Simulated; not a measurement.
C in space group I4_1/amd (No. 141; C on 8e) at seven volumes, plane-wave PAW PBEsol, shape and atoms relaxed at each. One row is withheld.

```csv
V (Å³/atom),P (GPa)
6.251,37.92
6.457,23.54
6.663,?
6.869,0.00
7.075,-9.58
7.281,-17.95
7.487,-25.27
```

Fit the shown pressures and predict the withheld one.

P = (3/2)B₀(x^(7/2) − x^(5/2))[1 + (3/4)(B′ − 4)(x − 1)] with x = (V₀/V)^(2/3). Least squares on the six rows gives V₀ = 6.869 Å³/atom, B₀ = 341 GPa, B′ = 3.50. At V = 6.663, x = 1.0205 and P = 10.95 GPa. The run itself gave 10.98 GPa.

The start of the workflow was typed in or built on a structure type; the Crystallography Open Database files this formula in space group No. 141, but the cells were not matched. It is not the phase usual at ambient conditions (space group No. 194, 227). The PBEsol relaxation kept the symmetry of its start; of distortions, only those at the zone centre were tested.

Potentials: the earlier of the program's two PAW sets. The files were generated under PBE; for other functionals the program regenerates the frozen cores, and for LDA and PBEsol the local potential too.
